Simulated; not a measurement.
Values for one crystal, relaxed and computed with an electronic-structure code at the PBE level (PAW); other levels are named.

Volume per atom: 9.67 Å³
Electronic character: metallic (no gap)
Bulk modulus (Birch–Murnaghan fit): 1900 kbar
Pressure derivative B′: 5.0
Density of states at the Fermi level: 0.23 states/eV per atom (mean over ±0.08 eV)
Formation energy from the elements (no fitted shifts): -2.12 eV/atom

**Question.** Which of these materials gives this?
(A) TiS2, CdI2 type
(B) TiSi2, Cmcm (Ti on 4c, Si on 4c, Si on 4c)
(C) CdO, rock salt
(D) MgTiNO, P4/nmm (Ti on 2c, N on 2c, Mg on 2c, O on 2c)

**Answer.** D, MgTiNO, P4/nmm (Ti on 2c, N on 2c, Mg on 2c, O on 2c)

The start of the workflow was typed in or built on a structure type; neither database checked (COD, Materials Project) lists it. Whether it is the stable phase at ambient conditions was not checked. The PBE relaxation kept the symmetry of its start; its stability against distortions is not shown here. The workflow began spin-polarised and lost its moments. The compound may be a true metal, but semilocal functionals without U, or a wrong spin order, can also close a gap. The references are the lowest solids computed at this level, not always the standard phases (solids in place of the gases).

Potentials: the earlier of the program's two PAW sets.
